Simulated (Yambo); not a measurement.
Yambo run on WTe$_{2}$ (space group P6_3/mmc, No. 194). The wavefunctions are PBE (stringent potentials; pw.x of Quantum ESPRESSO, ONCV potentials, no spin-orbit coupling) ones on a 3×3×1 mesh (62 occupied bands); a = b = 3.499 Å, c = 13.730 Å, α = β = 90.00°, γ = 120.00°.

Yambo input:

```
rim_cut
gw0
dyson
el_el_corr
HF_and_locXC
cohsex
em1s
RandQpts= 1000000
RandGvec= 1 Ry
EXXRLvcs= 106.6 Ry
VXCRLvcs= 426.4 Ry
Chimod= "HARTREE"
% BndsRnXs
 19 | 481 |
%
NGsBlkXs= 12 Ry
% LongDrXs
 1.0 | 1.0 | 1.0 |
%
ExtendOut
% QPkrange
 3 | 3 | 62 | 63 |
%
```

k points by index: 3 = K.

The o-*.qp file then holds:

```
#    K-point    Band    Eo [eV]    E [eV]    E-Eo [eV]    Vxc [eV]    Vnlxc [eV]    Sc|Eo [eV]    Re(Z)    Im(Z)
#
    3    62    0.000000    -2.355327    -2.355327    -15.08329    -15.45998    -1.978637    1.000000    0.000000
    3    63    1.068843    -0.860610    -1.929454    -15.69152    -10.86308    -6.757899    1.000000    0.000000
```
(The two width columns are left out.) Convergence of these settings isn't established.

Geometry relaxed with PBE+D3(BJ).

The structure is a Materials Project entry; no match was found in the copy of COD used, and its stability was not checked.
